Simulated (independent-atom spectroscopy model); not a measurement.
## Electron backscattering and penetration of Er₇IrI₁₂

Material: Er₇IrI₁₂, density 6.364 g/cm³ (from a DFT-relaxed cell). Monte Carlo simulation with 6000 electron tracks, free-atom Dirac elastic cross sections and the Joy-Luo stopping power; no straggling, secondaries or channelling.

Beam tilt 60° from the normal.

```
beam (keV)  backscatter coefficient  mean exit energy / beam energy  depth holding 99 % of tracks (nm)  median deposition depth (nm)  radius holding 90 % of exits (nm)
         2                     0.57                            0.75                                 49                            10                                 27
        15                     0.62                            0.82                                870                           230                                490
        20                     0.59                            0.83                               1400                           370                                760
```

Run: 1.0 s of CPU time on 1 thread of Intel(R) Xeon(R) Processor @ 2.60GHz (shared host), peak memory 0.87 GiB.
